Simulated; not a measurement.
Na2TiTe3: start and end of a relaxation

The cell of Na2TiTe3 is invented: random cell by space group and Wyckoff sites (P1, No. 1). The dimensions are guesses.

start.cif

```cif
data_structure
_symmetry_space_group_name_H-M 'P1'
_symmetry_Int_Tables_number 1
_cell_length_a 5.0625
_cell_length_b 6.0409
_cell_length_c 6.1322
_cell_angle_alpha 88.010
_cell_angle_beta 86.932
_cell_angle_gamma 76.997
_cell_volume 182.42
loop_
_atom_site_label
_atom_site_type_symbol
_atom_site_symmetry_multiplicity
_atom_site_Wyckoff_symbol
_atom_site_fract_x
_atom_site_fract_y
_atom_site_fract_z
_atom_site_occupancy
Na1 Na 1 a 0.04355 0.93426 0.83986 1
Na2 Na 1 a 0.27571 0.55901 0.85997 1
Ti1 Ti 1 a 0.17596 0.96006 0.20359 1
Te1 Te 1 a 0.19030 0.51706 0.21783 1
Te2 Te 1 a 0.47464 0.88562 0.73293 1
Te3 Te 1 a 0.71286 0.84142 0.19773 1
```

Theory: DFT PBE, scalar-relativistic, plane waves, PAW. Cutoff 420 eV, Gaussian smearing, Γ-centred meshes. Cell and atoms relax first on a coarse mesh, the cell is then made exact in the group found at 0.06 to 0.08 Å, and last on a converged mesh; the steps can't lower the symmetry of their start. No spin polarisation.

end.cif

```cif
data_structure
_symmetry_space_group_name_H-M 'Amm2'
_symmetry_Int_Tables_number 38
_cell_length_a 4.4395
_cell_length_b 12.2852
_cell_length_c 8.2999
_cell_angle_alpha 90.000
_cell_angle_beta 90.000
_cell_angle_gamma 90.000
_cell_volume 452.68
loop_
_atom_site_label
_atom_site_type_symbol
_atom_site_symmetry_multiplicity
_atom_site_Wyckoff_symbol
_atom_site_fract_x
_atom_site_fract_y
_atom_site_fract_z
_atom_site_occupancy
Na1 Na 4 e 0.50000 0.73774 0.41024 1
Ti1 Ti 2 a 0.00000 0.00000 0.47029 1
Te1 Te 4 d 0.00000 0.17011 0.65004 1
Te2 Te 2 b 0.50000 0.00000 0.28225 1
```

The symmetry goes from P1 (No. 1) to Amm2 (No. 38). The volume per atom grows by 24.1 %, from 30.4 to 37.7 Å³. The shortest distance goes from 2.20 Å (Na–Te) to 2.57 Å (Ti–Te). The end is written in a standard setting, so origin, axes and order of atoms can differ from the start's.

```yaml
Volume_per_atom: 37.72 Å³
Density: 3.50 g/cm³
Energy_over_the_elements: −0.735 eV/atom
Gap_on_the_4×6×4_mesh_of_the_6-atom_cell: 0.90 eV
```

Formation energies are uncorrected and refer to the elements' standard structures at the same level. A negative formation energy is needed for stability but isn't enough: competing phases decide.

The last run used Gaussian smearing of 0.02 eV. These runs have no spin–orbit coupling, which can matter for Te. The reference form of Te is held partly by dispersion forces, which this level lacks. A later test with randomly moved atoms came back to the same energy, though modes that don't fit the test's cell weren't probed.

Cost: 3 of the runs behind this (inputs of 6 atoms; 1 unconverged or failed) lasted 4.1 to 7.9 min of wall time each, on one thread of Arm Neoverse V1. Launch command: `dft run input.yaml --threads 1 --pin off --max-ram 2560MiB --backend cpu --events-out ev --progress --plain --runs-dir out`. The hosts were shared, so the times are rough. The program was a development build.
